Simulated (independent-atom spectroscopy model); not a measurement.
**Electron backscattering and penetration of GaNi₂Ge₃**

Material: GaNi₂Ge₃, density 7.499 g/cm³ (from a DFT-relaxed cell). Monte Carlo simulation with 6000 electron tracks, free-atom Dirac elastic cross sections and the Joy-Luo stopping power; no straggling, secondaries or channelling.

Beam tilt 70° from the normal.

```
beam (keV)  backscatter coefficient  mean exit energy / beam energy  depth holding 99 % of tracks (nm)  median deposition depth (nm)  radius holding 90 % of exits (nm)
         3                     0.57                            0.78                                 51                            11                                 33
        10                     0.59                            0.81                                330                            84                                210
        50                     0.60                            0.83                               5000                          1300                               3000
```

Run: 1.1 s of CPU time on 1 thread of Intel(R) Xeon(R) Processor @ 2.60GHz (shared host), peak memory 0.87 GiB.
